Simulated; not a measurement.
## How far is this MnCrB2 from the hull?

Computed with an electronic-structure code, DFT PBE, scalar-relativistic, plane waves, PAW. Settings: cutoff 420 eV, Γ-centred meshes spaced at most about 0.3 Å⁻¹, and about 0.25 Å⁻¹ or finer for metals (2π included), Gaussian smearing. Spin is collinear in cells that carry moments; the others ran without spin or lost their moments.

Energies over the elements count from the elements' standard structures at the same level, with no fitted energy shifts.

Temperature and zero-point effects are left out. Another magnetic order may lie lower.

The competitors are the elements and 14 reference phases of this chemical system (from databases or known types, among them Cr2B, Cr2B3, Cr3B4, Cr5B3, CrB, CrB2, CrB4, Mn2B), relaxed at the same level; other known phases may be missing.

The candidate was reached from: random cell.

```xyz
4
Lattice="3.8447 0.0000 0.0000 0.0000 3.8447 0.0000 0.0000 0.0000 4.1930" Properties=species:S:1:pos:R:3 pbc="T T T"
Cr    1.9224    1.9224    0.0000
Mn    1.9224    1.9224    2.0965
B     0.0000    1.9224    2.0965
B     1.9224    0.0000    2.0965
```

Task: Is it stable, and against what?

Result: Not stable. Its formation energy is 1.372 eV/atom. The lowest competing mixture at this composition is this:

```tsv
phase	space group	source	share of atoms	ΔE_f (eV/atom)
CrB	I4_1/amd (No. 141)	Materials Project	0.5000	-0.536
MnB	Pnma (No. 62)	COD	0.5000	-0.489
```

The mixture lies at -0.512 eV/atom, and the candidate lies 1.88 eV/atom above it. The candidate matches no cell in the subsets of the Crystallography Open Database and the Materials Project at hand. The margin is far too high for a likely synthesis. It carries opposed, unequal moments (Cr +2.3, Mn -0.5 μB) on the magnetic atoms; signs in the order of the file + − 0 0.
